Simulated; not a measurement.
Bi$_{2}$Pd:
```yaml
crystal:
  lattice:
    - [3.26252, 0.00000, 0.00000]
    - [0.00000, 3.26252, 0.00000]
    - [0.00000, 0.00000, 34.00000]
  atoms:
    - { symbol: Pd, position: [0.00000, 0.00000, 0.50000] }
    - { symbol: Bi, position: [0.50000, 0.50000, 0.44559] }
    - { symbol: Bi, position: [0.50000, 0.50000, 0.55441] }
```
Free-standing layer in the xy plane with vacuum along z and no interaction between images.

Relaxed with r²SCAN+D4.

**Question.** All from r²SCAN+D4 in a plane-wave PAW code, unless another level is named. Give the electronic character.

**Answer.** metallic.

**Question.** What about the gap with spin–orbit coupling?

**Answer.** none.

**Question.** And the work function without spin–orbit coupling?

**Answer.** 3.57 eV.

Space group P4/mmm. The layer was cut from a bulk crystal (Materials Project mp-570197); whether it exists free-standing was not checked. Symmetry was held in the r²SCAN+D4 relaxation; whether a distortion lowers the energy is not shown. The run is not spin-polarised. The pairwise dispersion correction was not fitted to metals. Scalar-relativistic: spin–orbit coupling is off unless named, which matters more the heavier the elements.

Potentials: the later of the program's two PAW sets.
